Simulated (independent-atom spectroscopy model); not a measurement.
Peak areas are calculated for a homogeneous solid (computed cross sections, dipole angular factors, TPP-2M paths, tabulated binding energies of the elements, no chemical shifts). The TPP-2M gap parameter is set to 0, which shortens the paths if the solid is an insulator. At this photon energy non-dipole terms are ignored and TPP-2M is extrapolated. Listed are full shells bound by more than 14 eV, with kinetic energy above 150 eV and area above 1 % of the strongest (a doublet is listed only if both partners pass the cuts on binding and kinetic energy, and then whole if its stronger partner passes 1 %); Auger lines and the 2s levels of N, O and F are left out, and shallow levels are bands in real solids. Conditions: photon energy 5414.7 eV, 54.7° between source and analyser; density 4.375 g/cm³.

Question: Which composition gives this spectrum?

| binding energy (eV) | relative intensity |
| --- | --- |
| 32.1 | 2.6 |
| 33.3 | 1.9 |
| 95.6 | 12.6 |
| 153.2 | 5.4 |
| 239.1 | 5.5 |
| 248.7 | 3.0 |
| 326.7 | 5.0 |
| 528.2 | 17.1 |
| 537.5 | 12.2 |
| 766.4 | 40.0 |
| 812.7 | 22.0 |
| 940.0 | 22.2 |
| 1804.0 | 30.2 |
| 1864.0 | 16.3 |
| 2065.0 | 20.6 |
| 4132.0 | 100.0 |
| 4380.0 | 47.2 |
| 4698.0 | 23.0 |

In this model the signal per atom, relative to the largest, is 1.00 for the peak at 4132.0, 0.604 for the peak at 1804.0.

A. Rb₃Sb
B. RbSb₂
C. Rb₅Sb₄
D. RbSb

Answer: B. Assignments: 32.1 Sb 4d5/2, 33.3 Sb 4d3/2, 95.6 Sb 4p, 153.2 Sb 4s, 239.1 Rb 3p3/2, 248.7 Rb 3p1/2, 326.7 Rb 3s, 528.2 Sb 3d5/2, 537.5 Sb 3d3/2, 766.4 Sb 3p3/2, 812.7 Sb 3p1/2, 940.0 Sb 3s, 1804.0 Rb 2p3/2, 1864.0 Rb 2p1/2, 2065.0 Rb 2s, 4132.0 Sb 2p3/2, 4380.0 Sb 2p1/2, 4698.0 Sb 2s. Intensity over signal per atom gives Sb 100.0/1.00 ≈ 100, Rb 30.2/0.604 ≈ 50, in the ratio 2 : 1.
